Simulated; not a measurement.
HgSe (zinc blende)

```yaml
crystal:
  lattice:
    - [0.00000, 3.09174, 3.09174]
    - [3.09174, 0.00000, 3.09174]
    - [3.09174, 3.09174, 0.00000]
  atoms:
    - { symbol: Se, position: [0.25000, 0.25000, 0.25000] }
    - { symbol: Hg, position: [0.00000, 0.00000, 0.00000] }
```

In this cell atom 2 (Hg, nearest neighbour Se at 2.678 Å; its periodic images, 4.4 Å or more away, move with it) is moved by u·(1.000, 0.000, 0.000) + v·(0.000, 1.000, 0.000); the rest is frozen.

The numbers are results of r2SCAN (plane waves to 500 eV, PAW, scalar-relativistic), not measurements. k mesh 8×8×8 (Γ-centred), Fermi-Dirac smearing 0.05 eV. Stress and pressure are positive under compression. Points where atoms come too close for the PAW data are left out (x in tables, blank in figures). With partly filled bands, energies and forces of such displacements shift with the k mesh and the smearing. At this level the bands of HgSe touch or barely overlap. HgSe was relaxed with its symmetry unable to fall. Spin-orbit coupling is left out, though Hg is heavy. The last digit holds for this mesh only.

Changes of P (GPa) from the point u = 0.000 Å, v = 0.000 Å when one coordinate moves alone (two changes are said to add if the coupling is within 5 % of the smaller one, nearly so within 20 %):

| point | change |
|---|---|
| u = 0.000 Å, v = -0.880 Å | 10.83 |
| u = 0.000 Å, v = -0.587 Å | 5.46 |
| u = 0.000 Å, v = -0.293 Å | 1.46 |
| u = -0.880 Å, v = 0.000 Å | 10.83 |
| u = -0.587 Å, v = 0.000 Å | 5.46 |
| u = -0.293 Å, v = 0.000 Å | 1.46 |
| u = 0.293 Å, v = 0.000 Å | 1.46 |
| u = 0.587 Å, v = 0.000 Å | 5.46 |
| u = 0.880 Å, v = 0.000 Å | 10.83 |
| u = 0.000 Å, v = 0.293 Å | 1.46 |
| u = 0.000 Å, v = 0.587 Å | 5.46 |
| u = 0.000 Å, v = 0.880 Å | 10.83 |

Problem. Do the two effects add at u = 0.293 Å, v = -0.587 Å? Give the computed change.

Solution. The sum of the single changes is 1.46 + (5.46) = 6.92; the calculation gives 8.43, so the coupling contributes 1.51 (over 20 % of the smaller single change, not additive).

Problem. Do the two effects add at u = -0.587 Å, v = -0.880 Å? Give the computed change.

Solution. The sum of the single changes is 5.46 + (10.83) = 16.29; the calculation gives 28.07, so the coupling contributes 11.78 (over 20 % of the smaller single change, not additive).

Problem. What is the change at u = 0.293 Å, v = -0.293 Å, where both move, and how far is it from the sum?

Solution. The sum of the single changes is 1.46 + (1.46) = 2.92; the calculation gives 3.33, so the coupling contributes 0.41 (over 20 % of the smaller single change, not additive).

(For displaced atoms, the force is minus the slope of the energy, and its curvature is a force constant, which sets phonon frequencies.)
